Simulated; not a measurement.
A starting guess for SnO:

```
CELL_PARAMETERS angstrom
      3.56712     0.00000     0.00000
     -1.78356     3.08921     0.00000
      0.00000     0.00000     8.17210
ATOMIC_POSITIONS crystal
  Sn 0.71980 0.00000 0.66667
  Sn 0.00000 0.71980 0.33333
  Sn 0.28020 0.28020 0.00000
  O  0.48890 0.00000 0.16667
  O  0.00000 0.48890 0.83333
  O  0.51110 0.51110 0.50000
```

What pressure and largest force component does PBE (plane waves, PAW) find here?

28.7 GPa and 3.19 eV/Å.

Cell and atoms are relaxed under the start's symmetry. What changes?

The volume grows by 66.4 % and the energy changes by -652 meV/atom; space group P3_221. Structure at the end of this first relaxation, on a coarse k-mesh:
```
CELL_PARAMETERS angstrom
      5.38374     0.00000     0.00000
     -2.69187     4.66245     0.00000
      0.00000     0.00000     5.96977
ATOMIC_POSITIONS crystal
  Sn 0.36163 0.00000 0.66667
  Sn 0.00000 0.36163 0.33333
  Sn 0.63837 0.63837 0.00000
  O  0.73967 0.00000 0.16667
  O  0.00000 0.73967 0.83333
  O  0.26033 0.26033 0.50000
```

The cell is a constructed one: a structure type filled with these elements; neither database checked (COD, Materials Project) lists it. It is not the phase usual at ambient conditions (space group No. 129). Symmetry was held in the PBE relaxation; whether a distortion lowers the energy is not shown. A crystal of weakly bound chains computed without a dispersion correction: the cell and the soft elastic constants depend strongly on that. Spin–orbit coupling is left out wherever it is not named.

Potentials: the later of the program's two PAW sets.
